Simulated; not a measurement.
Unnamed-code input:

Unnamed-code input:
```yaml
crystal:
  lattice:
    - [4.3002350262, 0.0, 0.0]
    - [0.0, 4.3002350262, 0.0]
    - [0.0, 0.0, 9.8878619722]
  atoms:
    - { symbol: La, position: [0.0, 0.5, 0.2561978186] }
    - { symbol: La, position: [0.5, 0.0, 0.7438021814] }
    - { symbol: Si, position: [0.0, 0.0, 0.5] }
    - { symbol: Si, position: [0.5, 0.5, 0.5] }
    - { symbol: Si, position: [0.0, 0.5, 0.8711326852] }
    - { symbol: Si, position: [0.5, 0.0, 0.1288673148] }
    - { symbol: Pt, position: [0.0, 0.0, 0.0] }
    - { symbol: Pt, position: [0.5, 0.5, 0.0] }
    - { symbol: Pt, position: [0.0, 0.5, 0.6199999121] }
    - { symbol: Pt, position: [0.5, 0.0, 0.3800000879] }
kpoints:
  mp_grid: { grid: [10, 10, 4] }
hamiltonian:
  xc: r2scan
  pseudopotentials: { paw: { folder: ./paw }, kind: paw }
scf:
  occupations: { method: gaussian, width: 0.05 }
relax:
  f_tol: 0.01
  max_steps: 60
  cell: { stress_tol: 0.015 }
output: { eigenvalues: true }
```

Output (shortened):

```
Relaxation: its limit of steps is 60 (relax.max_steps)
Pseudopotentials: kind: paw
Pseudopotential: La, paw, valence charge 11
Pseudopotential: Si, paw, valence charge 4
Pseudopotential: Pt, paw, valence charge 18
Functional definition: r2SCAN
Crystal: 10 atoms, lattice volume = 182.847 Å³
Basis set: ecut = 500 eV, 4645 PW (Γ), exchange–correlation on 128×128×300 points (64 copies of the dense FFT grid, shifted against one another)
Bands: 66, of which v1, the nominal top of the filled ones, is band 55 counted from 1 (54 counted from 0)
Symmetry: 16 space group operations
Space group: P4/nmm (ITA 129), of the structure as read, at distance tolerance 5.7e-5 Å
k-points: 63 of 400
PAW frozen core: La, regenerated for the run's functional
PAW frozen core: Si, regenerated for the run's functional
PAW frozen core: Pt, regenerated for the run's functional
Initial density: superposition of atomic densities (chi_scale 0.1, normalization cell, long waves kept (reshape's long-wave potential 0.18 eV rms))
Initial wavefunctions: pseudopotential atomic-orbital guess
Eigensolver: davidson
Functional: x = r2scan, c = r2scan; τ floored in thin density (d = 2e-4 eV/Å³)
all-band conjugate gradients solve this SCF's bands
SCF 1 converged in 11 iterations: F = -65250.901226 eV  dr2 = 1.52e-8
relax step   1: F+E_penalty+E_count = -65250.90122581 eV  Δ(F+E_penalty+E_count) = +0.000e0 eV  max|allowed force component| = 7.788e-3 eV/Å  Δτ_max = 0.0000 Å  P = -0.016 GPa  Ω = 182.847 Å³  (11 SCF iters, dr2 threshold 1.00e-7 eV, accepted)
density extrapolation: transplant  |δρ|_rms = 4.763e-2 e/Å³  SAD shift = 3.511e-3 e/Å³
Crystal: 10 atoms, lattice volume = 182.868 Å³
Basis set: ecut = 500 eV, 4627 PW (Γ), exchange–correlation on 128×128×300 points (64 copies of the dense FFT grid, shifted against one another)
Initial density: handed on by an earlier stage of this run
Initial wavefunctions: those handed on with the density
SCF 2 converged in 6 iterations: F = -65250.901496 eV  dr2 = 2.89e-8
relax step   2: F+E_penalty+E_count = -65250.90149596 eV  Δ(F+E_penalty+E_count) = -2.702e-4 eV  max|allowed force component| = 1.310e-2 eV/Å  Δτ_max = 0.0018 Å  P = -0.003 GPa  Ω = 182.868 Å³  energy of the carried Pulay correction = -1.035e-5 eV  (6 SCF …
density extrapolation: transplant  |δρ|_rms = 4.761e-2 e/Å³  SAD shift = 1.303e-3 e/Å³
Crystal: 10 atoms, lattice volume = 182.863 Å³
SCF 3 converged in 7 iterations: F = -65250.901528 eV  dr2 = 2.04e-9
relax step   3: F+E_penalty+E_count = -65250.90152809 eV  Δ(F+E_penalty+E_count) = -3.213e-5 eV  max|allowed force component| = 6.661e-3 eV/Å  Δτ_max = 0.0030 Å  P = +0.006 GPa  Ω = 182.863 Å³  energy of the carried Pulay correction = -1.034e-5 eV  (7 SCF …
Crystal: 10 atoms, lattice volume = 182.863 Å³
Basis set: ecut = 500 eV, 4627 PW (Γ), exchange–correlation on 128×128×288 points (64 copies of the dense FFT grid, shifted against one another)
Initial wavefunctions: pseudopotential atomic-orbital guess (no wavefunctions were taken with the density)
SCF 4 converged in 6 iterations: F = -65250.901542 eV  dr2 = 4.41e-12
relax step   4: F+E_penalty+E_count = -65250.90154202 eV  Δ(F+E_penalty+E_count) = -1.392e-5 eV  max|allowed force component| = 6.673e-3 eV/Å  Δτ_max = 0.0000 Å  P = +0.006 GPa  Ω = 182.863 Å³  stress off target by 1.38e-2 GPa  SCF on the basis re-selected at …
SCF converged after 6 iterations
Free energy (F): -65250.901542 eV
Harris-Foulkes:  -65250.901542 eV  (|F-HF|=1.46e-11)
Internal energy: -65250.892225 eV  (E = F + TS)
E sigma→0 (E₀):  -65250.896883 eV
Entropy (-TS):   -0.009318 eV (-0.932 meV/atom)
Fermi energy:    15.446604 eV
--- Per-component energies (eV) ---
  E_band       = -1039.152657
  E_kinetic    = 2933.773260
  E_local      = -9781.974947  (includes V_loc(G=0)·N_el)
  E_nonlocal   = 1072.845528
  E_hartree    = 3921.827661
  E_xc         = -1371.410076
  E_vxc        = -1735.080941  (∫ρ·V_xc dr)
  E_paw        = -50989.623173  (= ΣΔE_a)
  E_vpaw       = -1478.380574  (= ΣTr[D̂ρ^β])
  E_aug_tail   = 0.002958  (compensation charges beyond the density's cutoff)
  E_vtau       = 106.006767  (kinetic-family band-sum trace: ∫τ·v_τ [+ j·A + Jᵃ·Aᵃ] dr)
  E_ewald      = -11035.237681
  E_core_change = -1.095754  (= ΣΔE_core)
  E_smearing   = -0.009318  (= −TS)
  E_closure    =  0.000000  (closes the sum)
  Σ components = -65250.901542   (vs F -65250.901542, Δ=0.00e0)
--- Forces (eV/Å), atoms counted from 1 ---
  atom   1  La     0.00000000     0.00000000    -0.00667318
  atom   2  La     0.00000000     0.00000000     0.00667318
  atom   3  Si     0.00000000     0.00000000     0.00000000
  atom   4  Si     0.00000000     0.00000000     0.00000000
  atom   5  Si     0.00000000     0.00000000     0.00502035
  atom   6  Si     0.00000000     0.00000000    -0.00502035
  atom   7  Pt     0.00000000     0.00000000     0.00000000
  atom   8  Pt     0.00000000     0.00000000     0.00000000
  atom   9  Pt     0.00000000     0.00000000     0.00053350
  atom  10  Pt     0.00000000     0.00000000    -0.00053350
  max |Σ_I F_I| component: 7.03e-17 eV/Å
--- Stress (GPa, compression-positive) ---
        0.002668       0.000000       0.000000
        0.000000       0.002668       0.000000
        0.000000       0.000000       0.013794
  P = ⅓ Tr σ = 0.0064 GPa (0.064 kbar)
  The stress holds the Pulay correction. Without it, at fixed plane waves, as pw.x and ABINIT print it: P = -0.0364 GPa
  The stress includes an estimate of the error left by incomplete SCF convergence (largest component  0.0000 GPa …
--- Band table (eV; the first three rows and the last of 63) ---
  k-point 0: bands = ["-85.8480", "-85.8478", "-85.4869", "-85.4805", "-39.3871", "-39.3871", "-39.3839", "-39.3839", "-39.3796", "-39.3754", "-39.1029", "-39.1029", "-39.0152", "-39.0134", "-39.0134", "-38.9966", "-17.9870", "-17.9836", "-1.6759", "-1.4925", …
  k-point 1: bands = ["-85.8480", "-85.8478", "-85.4869", "-85.4805", "-39.3871", "-39.3871", "-39.3839", "-39.3839", "-39.3796", "-39.3754", "-39.1029", "-39.1029", "-39.0152", "-39.0134", "-39.0134", "-38.9966", "-17.9865", "-17.9841", "-1.6529", "-1.5192", …
  k-point 2: bands = ["-85.8480", "-85.8478", "-85.4869", "-85.4805", "-39.3871", "-39.3871", "-39.3839", "-39.3839", "-39.3796", "-39.3754", "-39.1029", "-39.1029", "-39.0152", "-39.0134", "-39.0134", "-38.9966", "-17.9853", "-17.9853", "-1.6112", "-1.5646", …
  k-point 62: bands = ["-85.8479", "-85.8479", "-85.4837", "-85.4837", "-39.3888", "-39.3888", "-39.3845", "-39.3845", "-39.3773", "-39.3773", "-39.1134", "-39.1134", "-39.0057", "-39.0057", "-39.0050", "-39.0050", "-17.9559", "-17.9559", "-1.4991", …
  band table: 66 of 66 bands, residual norms ≤ 1.0e-3 eV
--- Relaxed structure (3 steps of the walk, 3 accepted, 1 SCFs on fresh bases) ---
  F+E_penalty+E_count = -65250.90154202 eV   max|allowed force component| = 6.673e-3 eV/Å   (the final SCF, on the basis selected at the relaxed cell)
to start a new deck from the relaxed geometry:
  cell:  # Å, volume = 182.8631 Å³
    - [4.305437166701844, 0.0, 0.0]
    - [0.0, 4.305437166701844, 0.0]
    - [0.0, 0.0, 9.8648757547039]
  atoms:
    - { symbol: La, position: [0.0, 0.49999999999999994, 0.25638526259140604] }
    - { symbol: La, position: [0.49999999999999994, 0.0, 0.7436147374085941] }
    - { symbol: Si, position: [0.0, 0.0, 0.49999999999999994] }
    - { symbol: Si, position: [0.49999999999999994, 0.49999999999999994, 0.49999999999999994] }
    - { symbol: Si, position: [0.0, 0.49999999999999994, 0.8713473008539424] }
    - { symbol: Si, position: [0.49999999999999994, 0.0, 0.12865269914605745] }
    - { symbol: Pt, position: [0.0, 0.0, 0.0] }
    - { symbol: Pt, position: [0.49999999999999994, 0.49999999999999994, 0.0] }
    - { symbol: Pt, position: [0.0, 0.49999999999999994, 0.6198434595654687] }
    - { symbol: Pt, position: [0.49999999999999994, 0.0, 0.3801565404345313] }
```

Cost: about 10 core-minutes (a rough figure) on shared cores.

The workflow started from a Materials Project entry (that database holds measured and hypothetical structures alike); the Crystallography Open Database copy checked does not list it. COD files the formula under space group No. 139, but this cell is of the CaBe₂Ge₂ type (P4/nmm), the structure established for LaPt₂Si₂. Whether it is the stable phase at ambient conditions was not checked. The cell was relaxed with r²SCAN under the symmetry of its start; its stability against distortions is not shown here. The run is not spin-polarised. Spin–orbit coupling is left out wherever it is not named.

Potentials: the earlier of the program's two PAW sets. The files were generated under PBE; for other functionals the program regenerates the frozen cores, and for LDA and PBEsol the local potential too.

The unnamed code is a plane-wave DFT program.
